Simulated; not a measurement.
SrLi₂SnS₄: field gradients at two levels of theory

Cell: a refined structure from the COD whose atoms were relaxed with PBE, the cell held.

Space group I-42m (No. 121); a = 6.6590, c = 7.9180 Å.

```
site  Wyckoff  site symmetry       x       y       z
  Li       4d           -4..  0.5000  0.0000  0.2500
  Sr       2b           -42m  0.0000  0.0000  0.5000
  Sn       2a           -42m  0.0000  0.0000  0.0000
   S       8i            ..m  0.2094  0.2094  0.8255
```

One atom of each set is listed; the run and its k-mesh use a cell of 8 atoms with edges of 6.15, 6.15, 6.15 Å.

First run. Level of theory: DFT, PBE, plane waves and PAW, scalar-relativistic, 420 eV cutoff, Γ-centred 6×6×6 k-points, Fermi–Dirac smearing 0.02 eV.

```
site  V_zz (10²¹ V/m²)     η
  Li              0.23  0.00
  Sr             0.027  0.00
  Sn              0.42  0.00
   S             13.53  0.11
```

Second run. The same atoms and settings, except that the functional is r2SCAN and the cutoff is 500 eV.

**Question.** Given the first result, estimate the second.

**Answer.** 

```json
{"site": "Li", "V_zz": "0.21", "η": "0.00", "change of V_zz": "-0.02"}
{"site": "Sr", "V_zz": "0.21", "η": "0.00", "change of V_zz": "+0.18"}
{"site": "Sn", "V_zz": "0.28", "η": "0.00", "change of V_zz": "-0.14"}
{"site": "S", "V_zz": "13.41", "η": "0.11", "change of V_zz": "-0.12"}
```

The largest change of V_zz is on Sr, from 0.027 to 0.21. In per cent, |V_zz| changes by -1 on S (all sites that start above 0.5). Isomer shifts (Sn against SnO₂, from the density at the nucleus and a line fitted to measured compounds for each functional; the lines scatter by about 0.1 mm/s, so smaller changes between functionals mean little): Sn 1.28 → 1.29 mm/s.

Without spin–orbit coupling (the program notes it for Sn and Sr) the gradients can shift by some per cent, and by up to a factor of two, as the program warns.
For the first run: With these PAW files V_zz is typically within 2 to 3 % of all-electron values, but misses above 10 % occur on Li.
For the second run: The largest force is 0.3 eV/Å, so the atoms aren't at the calculated equilibrium and relaxing them would move these values. With these PAW files V_zz is typically within 2 to 3 % of all-electron values, but misses above 10 % occur on Li, Sn.

Run times: of two timed runs behind this (inputs of 8 atoms), the shorter needed 51 s of wall time and the longer 53 s, on one thread of Arm Neoverse V1. Launch command: `dft run input.yaml --threads 1 --pin off --max-ram 3072MiB --backend cpu --events-out ev --progress --plain --runs-dir out`. The hosts were shared, so the times are rough. The program was a development build.
